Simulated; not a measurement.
Si$_{3}$N$_{4}$ in space group P6_3/m (No. 176; Si on 6h, N on 2d, N on 6h) at seven volumes, plane-wave PAW PBEsol, shape and atoms relaxed at each. One row is withheld.

| V (Å³/atom) | P (GPa) |
|---|---|
| 9.524 | ? |
| 9.838 | 16.82 |
| 10.152 | 7.81 |
| 10.466 | 0.00 |
| 10.780 | -6.77 |
| 11.094 | -12.63 |
| 11.408 | -17.70 |

Task: Fit the shown pressures and predict the withheld one.

Result: P = (3/2)B₀(x^(7/2) − x^(5/2))[1 + (3/4)(B′ − 4)(x − 1)] with x = (V₀/V)^(2/3). Least squares on the six rows gives V₀ = 10.466 Å³/atom, B₀ = 242 GPa, B′ = 3.79. At V = 9.524, x = 1.0649 and P = 27.29 GPa. The run itself gave 27.18 GPa.

Symmetry was held in the PBEsol relaxation; phonons on a q-mesh show no instability.

Potentials: the earlier of the program's two PAW sets. The files were generated under PBE; for other functionals the program regenerates the frozen cores, and for LDA and PBEsol the local potential too.
